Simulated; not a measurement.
Ca$_{2}$Ge (anti-fluorite, Fm-3m) at seven volumes, the unnamed program at the PBEsol level (PAW), scaled uniformly. One row is withheld.

```csv
V (Å³/atom),P (GPa)
27.306,4.25
28.206,2.62
29.107,1.21
30.007,0.00
30.907,?
31.807,-1.94
32.708,-2.71
```

### Question
Fit the shown pressures and predict the withheld one.

### Answer
Third-order Birch–Murnaghan: P = (3/2)B₀(x^(7/2) − x^(5/2))[1 + (3/4)(B′ − 4)(x − 1)] with x = (V₀/V)^(2/3). Least squares on the six rows gives V₀ = 30.008 Å³/atom, B₀ = 37.35 GPa, B′ = 3.97. At V = 30.907, x = 0.9805 and P = -1.04 GPa. The run itself gave -1.04 GPa.

The workflow started from a Materials Project entry (that database holds measured and hypothetical structures alike); the Crystallography Open Database copy checked does not list it. The known ambient phase of Ca$_{2}$Ge is orthorhombic (Pnma, anti-PbCl$_{2}$ type), so the cubic cell here is a different polymorph. The cell was relaxed with PBEsol under the symmetry of its start; its stability against distortions is not shown here.

Potentials: the later of the program's two PAW sets.
